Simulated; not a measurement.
SrVHO2 in space group P4/mmm (No. 123; Sr on 1d, V on 1a, O on 2f, H on 1b) at seven volumes, PBEsol in a plane-wave PAW code, shape and atoms relaxed at each. One row is withheld.

```
V (Å³/atom)  P (GPa)
-----------  -------
9.776          17.08
10.098         10.45
10.420          4.82
10.743          0.01
11.065             ?
11.387         -7.53
11.710        -10.44
```

Q: Fit the shown pressures and predict the withheld one.

A: Third-order Birch–Murnaghan: P = (3/2)B₀(x^(7/2) − x^(5/2))[1 + (3/4)(B′ − 4)(x − 1)] with x = (V₀/V)^(2/3). Least squares on the six rows gives V₀ = 10.744 Å³/atom, B₀ = 146.8 GPa, B′ = 4.42. At V = 11.065, x = 0.9806 and P = -4.05 GPa. The run itself gave -4.07 GPa.

The start of the workflow was typed in or built on a structure type; neither database checked (COD, Materials Project) lists it. Its standing as an ambient phase is unchecked. Symmetry was held in the PBEsol relaxation; its stability against distortions is not shown here. The workflow began spin-polarised and lost its moments, so all rows are non-magnetic. The real compound is an antiferromagnet with opposite moments on neighbouring V atoms, an order that this cell with one V atom cannot hold, so the fitted V₀ and B₀ belong to the non-magnetic state. No Hubbard U is applied.

Potentials: the earlier of the program's two PAW sets. The files were generated under PBE; for other functionals the program regenerates the frozen cores, and for LDA and PBEsol the local potential too.
